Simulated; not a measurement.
Monolayer Cu (flat honeycomb-type, P6/mmm in the vacuum cell, 2 atoms) under equal strain ε along x and y, atoms relaxed, plane-wave PAW PBE. Strained cells keep size and symmetry, so buckling is not allowed; words on stability below refer to the unstrained layer.

```json
[
 {"ε (%)": "-4", "tension xx (N/m)": "-2.75"},
 {"ε (%)": "-2", "tension xx (N/m)": "-1.20"},
 {"ε (%)": "0", "tension xx (N/m)": "0.00"},
 {"ε (%)": "2", "tension xx (N/m)": "?"},
 {"ε (%)": "4", "tension xx (N/m)": "1.61"}
]
```

Task: Fit the shown tensions and predict the withheld one.

Result: A parabola gives σ = 0.01 + 54.4ε + (-364)ε² N/m, whose slope estimates C11 + C12. At ε = 0.02 that is 0.95 N/m. The run itself gave 0.91 N/m.

The layer was typed in or built on a layer type; whether it exists free-standing was not checked. It is flat by the symmetry kept. Symmetry was held in the PBE relaxation. At this level the flat layer is dynamically unstable (imaginary phonons). No spin polarisation was allowed.

Potentials: the later of the program's two PAW sets.
